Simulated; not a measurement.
## Zn14Sn: course of a relaxation

All numbers below come from DFT PBE, scalar-relativistic, plane waves, PAW. Settings: 420 eV cutoff, 4×4×4 k-mesh, shifted by half a step, Gaussian smearing of 0.10 eV, no spin polarisation.

What was changed: Sn on a Zn site beside a Zn vacancy, charge +0, atoms relaxed.


Spin polarisation was left out.

Command:

```bash
dft run input.yaml --threads 4 --pin off --max-ram 8192MiB --backend cpu --events-out ev --progress --plain --runs-dir out
```

Input:

```yaml
crystal:
  lattice:
    - [-3.9288069975, -3.9288069975, -3.9288069975]
    - [-3.9288069975, 3.9288069975, 3.9288069975]
    - [3.9288069975, 3.9288069975, -3.9288069975]
  atoms:
    - { symbol: Sn, position: [0.75, 0.0, 0.25] }
    - { symbol: Zn, position: [0.5, 0.0, 0.5] }
    - { symbol: Zn, position: [0.25, 0.0, 0.75] }
    - { symbol: Zn, position: [0.75, 0.5, 0.75] }
    - { symbol: Zn, position: [0.5, 0.25, 0.25] }
    - { symbol: Zn, position: [0.25, 0.25, 0.5] }
    - { symbol: Zn, position: [0.0, 0.25, 0.75] }
    - { symbol: Zn, position: [0.0, 0.0, 0.0] }
    - { symbol: Zn, position: [0.75, 0.75, 0.5] }
    - { symbol: Zn, position: [0.5, 0.75, 0.75] }
    - { symbol: Zn, position: [0.5, 0.5, 0.0] }
    - { symbol: Zn, position: [0.25, 0.5, 0.25] }
    - { symbol: Zn, position: [0.0, 0.5, 0.5] }
    - { symbol: Zn, position: [0.25, 0.75, 0.0] }
    - { symbol: Zn, position: [0.0, 0.75, 0.25] }
basis:
  ecutwfc: 420
  xc_grid: 2
kpoints:
  mp_grid: { grid: [4, 4, 4], shift: [0.5, 0.5, 0.5] }
hamiltonian:
  xc: pbe
scf:
  occupations: { method: gaussian, width: 0.1 }
output:
  forces: true
  stress: false
  eigenvalues: true
relax:
  adjacent_minimum: "off"
  f_tol: 0.02
  max_steps: 60
```

F is the free energy.

Steps:

```tsv
step	F − F(1) (eV)	largest force component (eV/Å)
1	0.0000	0.639
2	-0.3913	0.222
3	-0.4686	0.071
4	-0.5147	0.128
5	-0.5692	0.070
6	-0.5676	0.129
7	-0.5831	0.021
8	-0.5847	0.017
```

Relaxed structure:

```xyz
15
Lattice="-3.9288 -3.9288 -3.9288 -3.9288 3.9288 3.9288 3.9288 3.9288 -3.9288" Properties=species:S:1:pos:R:3 pbc="T T T"
Sn   -2.4237   -1.9644   -3.4695
Zn    0.0159   -0.0206   -3.9652
Zn    1.7732    1.9644   -4.3212
Zn   -1.7765    1.9644   -4.1167
Zn   -1.9817    0.3306   -1.8844
Zn    0.1057    1.9644   -2.1958
Zn    2.0008    3.9082   -1.9803
Zn   -0.0800   -0.3306    0.0173
Zn   -4.1057    1.9644   -1.7875
Zn   -1.9817    3.5982   -1.8844
Zn   -3.9129    0.0206   -0.0363
Zn   -1.5720    1.9644    0.1912
Zn   -0.0800    4.2594    0.0173
Zn   -3.6974    1.9644    1.8587
Zn   -1.9281    3.9494    1.9485
```

The structure is orthorhombic, space group Fmm2 (No. 42). The conventional cell has a = 7.858 Å, b = 11.112 Å, c = 11.112 Å, α = 90.00°, β = 90.00°, γ = 90.00°. Sn (site symmetry mm2) is surrounded by 13 Zn at 2.82 to 3.18 Å. Zn (site symmetry 1) has 9 Zn at 2.62 to 2.91 Å as nearest neighbours. Around Zn (site symmetry m) lie 10 Zn at 2.67 to 3.05 Å and 1 Sn at 3.09 Å. Around Zn (site symmetry mm2) lie 10 Zn at 2.68 to 2.77 Å. Around Zn (site symmetry 1) lie 9 Zn at 2.67 to 2.91 Å and 1 Sn at 2.82 Å. Zn (site symmetry m) has 9 Zn at 2.66 to 2.92 Å and 1 Sn at 3.00 Å as nearest neighbours. Around Zn (site symmetry mm2) lie 8 Zn at 2.62 to 2.68 Å.

The run converged. The run took 78 s on 4 threads of Intel(R) Xeon(R) Platinum 8488C (Sapphire Rapids), on a shared host, peak memory 1.1 GiB.